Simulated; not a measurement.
NbAs in space group P6/mmm (No. 191; Nb on 3f, As on 1a, As on 2d) under volume change, the unnamed program at the HSE06 level (PAW), shape and atoms relaxed at each volume.

| V (Å³/atom) | E − E(relaxed) (meV/atom) | P (GPa) |
|---|---|---|
| 17.417 | 88.5 | 17.92 |
| 17.991 | 37.1 | 10.95 |
| 18.565 | 8.7 | 5.02 |
| 19.139 | 0.0 | 0.00 |
| 19.714 | 7.7 | -4.18 |
| 20.288 | 28.9 | -7.56 |
| 20.862 | 61.4 | -10.51 |

### Question
What does a third-order Birch–Murnaghan fit give for V₀, B₀ and B′?

### Answer
V₀ = 19.14 Å³/atom, B₀ = 151 GPa, B′ = 4.9.

A made-up cell: these elements were put on the sites of a structure type; neither database checked (COD, Materials Project) lists it. COD files the formula under space group No. 109, so this cell is another polymorph or a model. Whether it is the stable phase at ambient conditions was not checked. The HSE06 relaxation kept the symmetry of its start; its stability against distortions is not shown here. No spin polarisation was allowed. The hybrid run found no gap, on a coarse k-mesh.

Potentials: the later of the program's two PAW sets.
